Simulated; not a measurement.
**How far is this Nb3B2 from the hull?**

Level of theory: DFT PBE, scalar-relativistic, plane waves, PAW. All cells share a 420 eV cutoff and Γ-centred k meshes spaced at most about 0.3 Å⁻¹ (about 0.25 or finer for metals, 2π included). No spin polarisation.

The zero of energy is the elements' standard structures at the same level; no fitted shifts are applied.

These are static total energies at zero pressure.

The competitors are the elements and 6 reference phases of this chemical system (from databases or known types: Nb2B3, Nb3B2, Nb3B4, Nb5B6, NbB, NbB2), relaxed at the same level; other known phases may be missing.

The candidate was reached from: random cell.

```
Nb B
1.0
    -2.11547    2.11547    4.13981
     2.11547   -2.11547    4.13981
     2.11547    2.11547   -4.13981
Nb B
3 2
Direct
  0.00000 0.00000 0.00000
  0.34652 0.34652 0.00000
  0.65348 0.65348 0.00000
  0.50000 0.00000 0.50000
  0.00000 0.50000 0.50000
```

**Question.** Is it stable, and against what?

**Answer.** Not the lowest form: another structure of the same formula lies lower. Its formation energy is 0.196 eV/atom. The lowest competing phase at this composition is this:

```csv
phase,space group,source,share of atoms,ΔE_f (eV/atom)
Nb3B2,P4/mbm (No. 127),Materials Project,1.0000,-0.659
```

The candidate lies 0.85 eV/atom above this phase (0.86 eV/atom from unrounded values). The candidate matches no cell in the subsets of the Crystallography Open Database and the Materials Project at hand. A phase this far over the hull is unlikely to be made. Shaken at random and relaxed again it fell by 0.51 eV/atom, so it probably isn't a firm minimum.
